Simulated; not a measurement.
A starting guess for P:

```
CELL_PARAMETERS angstrom
      1.65680    -5.23900     0.00000
      1.65680     5.23900     0.00000
      0.00000     0.00000     4.37630
ATOMIC_POSITIONS crystal
  P  0.39832 0.60168 0.58056
  P  0.60168 0.39832 0.41944
  P  0.89832 0.10168 0.91944
  P  0.10168 0.89832 0.08056
```

Problem. What pressure and largest force component does PBEsol (plane waves, PAW) find here?

Solution. -0.7 GPa and 0.08 eV/Å.

Problem. Cell and atoms are relaxed under the start's symmetry. What changes?

Solution. The volume shrinks by 6.0 % and the energy changes by -5 meV/atom; space group Cmce. Structure at the end of this first relaxation, on a coarse k-mesh:
```
CELL_PARAMETERS angstrom
      1.65736    -5.13131     0.00000
      1.65736     5.13131     0.00000
      0.00000     0.00000     4.19835
ATOMIC_POSITIONS crystal
  P  0.39442 0.60558 0.57273
  P  0.60558 0.39442 0.42727
  P  0.89442 0.10558 0.92727
  P  0.10558 0.89442 0.07273
```

Symmetry was held in the PBEsol relaxation. A crystal of weakly bound layers computed without a dispersion correction: the cell and the soft elastic constants depend strongly on that.

Potentials: the later of the program's two PAW sets.
